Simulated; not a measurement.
ZnO:
```
CELL_PARAMETERS angstrom
      0.00000     2.16496     2.16496
      2.16496     0.00000     2.16496
      2.16496     2.16496     0.00000
ATOMIC_POSITIONS crystal
  Zn 0.50000 0.50000 0.50000
  O  0.00000 0.00000 0.00000
```

Cartesian axes are those of the cell as given.

Question: Give the high-frequency dielectric tensor and the Born effective charge tensors of the independent atoms from DFPT, PBE (plane waves, PAW).

Answer: 
ε∞:
```
5.56  0.00  0.00
0.00  5.56  0.00
0.00  0.00  5.56
```
Z* of atom 1 (Zn), rows: field, columns: displacement, in e:
```
2.44  0.00  0.00
0.00  2.44  0.00
0.00  0.00  2.44
```
Z* of atom 2 (O), rows: field, columns: displacement, in e:
```
-2.44   0.00   0.00
 0.00  -2.44   0.00
 0.00   0.00  -2.44
```

Static charges for comparison (Bader): Zn1 +1.26, O2 -1.26 e. Born charges measure polarisation by displacement and can exceed these by far.

Space group Fm-3m (rock salt). This is a known high-pressure phase of the composition, computed here at zero pressure and temperature. Symmetry was held in the PBE relaxation; whether a distortion lowers the energy is not shown.

Potentials: the later of the program's two PAW sets.
